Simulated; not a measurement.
Input file for the program:

Input:
```yaml
crystal:
  lattice:
    - [3.2183676483, 0.0, 0.0]
    - [-1.6091838241, 2.7871881421, 0.0]
    - [0.0, 0.0, 5.2431446486]
  atoms:
    - { symbol: Ga, position: [0.6666666667, 0.3333333333, 0.0009634988] }
    - { symbol: Ga, position: [0.3333333333, 0.6666666667, 0.5009634988] }
    - { symbol: N, position: [0.6666666667, 0.3333333333, 0.6242365012] }
    - { symbol: N, position: [0.3333333333, 0.6666666667, 0.1242365012] }
kpoints:
  mp_grid: { grid: [10, 10, 5] }
  band_path:
    path:
      - [[0.0, 0.0, 0.0], [0.5, 0.0, 0.0], [0.3333333333, 0.3333333333, 0.0], [0.0, 0.0, 0.0], [0.0, 0.0, 0.5], [0.5, 0.0, 0.5], [0.3333333333, 0.3333333333, 0.5], [0.0, 0.0, 0.5]]  # Γ-M-K-Γ-A-L-H-A
      - [[0.5, 0.0, 0.5], [0.5, 0.0, 0.0]]  # L-M
      - [[0.3333333333, 0.3333333333, 0.5], [0.3333333333, 0.3333333333, 0.0]]  # H-K
      - [VBM, CBM]
    npoints: 12
basis: { xc_grid: 2 }
hamiltonian:
  xc: pbe
  pseudopotentials: { kind: paw }
scf:
  n_extra_bands: 8
  convergence: { dr2_threshold: 0.0000000001 }
  occupations: { method: fixed }
checkpoint: { write: static.run }
output:
  forces: true
  stress: true
  eigenvalues: true
  cutoff_correction: 700 eV
  dos:
    e_range: [-15.0, 12.0]
    de: 0.05
    nscf_kmesh: { grid: [15, 15, 8] }
    projected: { site_lists: { cell: [Ga, N] } }
```

Output (shortened):

```
Pseudopotential: Ga, paw, valence charge 13
Pseudopotential: N, paw, valence charge 5
Functional definition: PBE
Crystal: 4 atoms, lattice volume = 47.032 Å³
Basis set: ecut = 420 eV, 941 PW (Γ), exchange–correlation on 48×48×72 points (8 copies of the dense FFT grid, shifted against one another)
Bands: 26, of which v1, the nominal top of the filled ones, is band 18 counted from 1 (17 counted from 0)
Symmetry: 12 space group operations
Space group: P63mc (ITA 186), of the structure as read, at distance tolerance 3.6e-5 Å
k-points: 42 of 500 (time reversal used)
SCF iter   1: F=—  HF=-8335.836630 eV  |F-HF|=—  |Δ(HF+E_count)|=         —  Δρ=8.79e-4  dr2=2.49e-4  ethr=1.77e-3  ⟨swp⟩=4.2  Hψ=3718  notcnv=0  defer=197
preconditioner: auto → Resta (q_TF=auto, 2.609 Å⁻¹)
SCF iter   2: F=—  HF=-8335.837194 eV  |F-HF|=—  |Δ(HF+E_count)|=   5.64e-4  Δρ=3.89e-4  dr2=2.82e-5  ethr=6.92e-7  ⟨swp⟩=2.0  Hψ=2269  notcnv=0  defer=252
SCF iter   3: F=—  HF=-8335.837314 eV  |F-HF|=—  |Δ(HF+E_count)|=   1.20e-4  Δρ=1.89e-4  dr2=7.81e-6  ethr=7.83e-8  ⟨swp⟩=2.0  Hψ=1647  notcnv=0  defer=160
SCF iter   4: F=—  HF=-8335.837338 eV  |F-HF|=—  |Δ(HF+E_count)|=   2.40e-5  Δρ=5.57e-5  dr2=1.09e-6  ethr=2.17e-8  ⟨swp⟩=2.0  Hψ=1707  notcnv=0  defer=120
SCF iter   5: F=—  HF=-8335.837345 eV  |F-HF|=—  |Δ(HF+E_count)|=   7.29e-6  Δρ=2.04e-5  dr2=1.01e-7  ethr=3.04e-9  ⟨swp⟩=2.0  Hψ=1726  notcnv=0  defer=120
SCF iter   6: F=—  HF=-8335.837345 eV  |F-HF|=—  |Δ(HF+E_count)|=   2.71e-7  Δρ=3.77e-6  dr2=5.61e-9  ethr=2.81e-10  ⟨swp⟩=2.6  Hψ=1728  notcnv=0  defer=120
SCF iter   7: F=—  HF=-8335.837345 eV  |F-HF|=—  |Δ(HF+E_count)|=   4.92e-9  Δρ=1.53e-6  dr2=8.24e-10  ethr=1.56e-11  ⟨swp⟩=2.2  Hψ=1571  notcnv=0  defer=120
SCF iter   8: F=-8335.837345 eV  HF=-8335.837345 eV  |F-HF|=1.27e-11  |Δ(HF+E_count)|=  1.96e-10  Δρ=1.67e-7  dr2=1.12e-11  ethr=1.00e-12  ⟨swp⟩=7.8  Hψ=5642  notcnv=0
SCF 1 converged in 8 iterations: F = -8335.837345 eV  dr2 = 1.12e-11
NSCF: frozen V_eff on 28 k-points
NSCF: frozen V_eff on 28 k-points
NSCF: frozen V_eff on 22 k-points
NSCF: frozen V_eff on 3 k-points
NSCF: frozen V_eff on 3 k-points
NSCF: frozen V_eff on 3 k-points
NSCF: frozen V_eff on 3 k-points
NSCF: frozen V_eff on 3 k-points
NSCF: frozen V_eff on 3 k-points
NSCF: frozen V_eff on 124 k-points
NSCF: frozen V_eff on 135 k-points
SCF converged after 8 iterations
Free energy (F): -8335.837345 eV
Harris-Foulkes:  -8335.837345 eV  (|F-HF|=1.27e-11)
Internal energy: -8335.837345 eV  (E = F + TS)
E sigma→0 (E₀):  -8335.837345 eV
Estimated correction to a cutoff of 700 eV: -0.015171 eV
Fermi energy:    9.261133 eV
--- Per-component energies (eV) ---
  E_band       = -24.092395
  E_kinetic    = 492.185110
  E_local      = -3949.657956  (includes V_loc(G=0)·N_el)
  E_nonlocal   = 948.672045
  E_hartree    = 1813.652882
  E_xc         = -256.803658
  E_vxc        = -267.226268  (∫ρ·V_xc dr)
  E_paw        = -4240.955307  (= ΣΔE_a)
  E_vpaw       = -875.371124  (= ΣTr[D̂ρ^β])
  E_aug_tail   = 0.000157  (compensation charges beyond the density's cutoff)
  E_ewald      = -3142.930617
  E_smearing   =  0.000000  (= −TS)
  E_closure    = 0.000000  (closes the sum)
  Σ components = -8335.837345   (vs F -8335.837345, Δ=0.00e0)
  [band-id]    e_kinetic+e_local+e_nonlocal+2·e_hartree+e_vxc+e_vpaw+e_augmentation_tail = -24.092273   (vs E_band -24.092395, Δ=1.22e-4)
--- Forces (eV/Å), atoms counted from 1 ---
  atom   1  Ga     0.00000000     0.00000000    -0.00006400
  atom   2  Ga     0.00000000     0.00000000    -0.00006400
  atom   3  N      0.00000000     0.00000000     0.00006330
  atom   4  N      0.00000000     0.00000000     0.00006330
  max |Σ_I F_I| component: 1.38e-6 eV/Å
--- Stress (GPa, compression-positive) ---
        0.003725       0.000000       0.000000
        0.000000       0.003725       0.000000
        0.000000       0.000000       0.004339
  P = ⅓ Tr σ = 0.0039 GPa (0.039 kbar)
--- Band table (eV; the first three rows and the last of 42) ---
  k-point 0: bands = ["-6.4722", "-5.6705", "-4.2030", "-4.1890", "-4.1890", "-4.1338", "-4.1338", "-3.9607", "-3.9607", "-3.8713", "-3.8713", "-2.6167", "2.4007", "8.2655", "8.2655", "9.2249", "9.2611", "9.2611", "10.9715", "13.3285", "18.2818", "18.9972", …
  k-point 1: bands = ["-6.3653", "-5.7063", "-4.1870", "-4.1870", "-4.1659", "-4.1420", "-4.1420", "-3.9491", "-3.9491", "-3.8770", "-3.8770", "-2.9735", "3.0619", "8.1333", "8.3563", "8.3563", "9.1621", "9.1621", "11.8859", "13.4028", "18.0176", "18.9514", …
  k-point 2: bands = ["-6.1031", "-5.8439", "-4.1781", "-4.1781", "-4.1608", "-4.1608", "-4.0022", "-3.9222", "-3.9222", "-3.8948", "-3.8948", "-3.5926", "4.5794", "6.3800", "8.5981", "8.5981", "8.9062", "8.9062", "12.9910", "13.4587", "17.5863", "17.8256", …
  k-point 41: bands = ["-5.5363", "-5.5229", "-4.1032", "-4.0820", "-4.0704", "-4.0288", "-3.9496", "-3.9469", "-3.9147", "-3.9068", "-2.2900", "-2.1759", "3.2272", "3.3463", "5.0466", "5.7481", "7.5447", "7.8323", "15.3688", "15.4222", "16.4338", "16.9836", …
```

Cost: around 21 core-seconds (rough) on shared cores.

Space group P6_3mc (wurtzite). The PBE relaxation kept the symmetry of its start. Spin–orbit coupling is left out wherever it is not named.

Potentials: the later of the program's two PAW sets.

The program is a plane-wave DFT code.
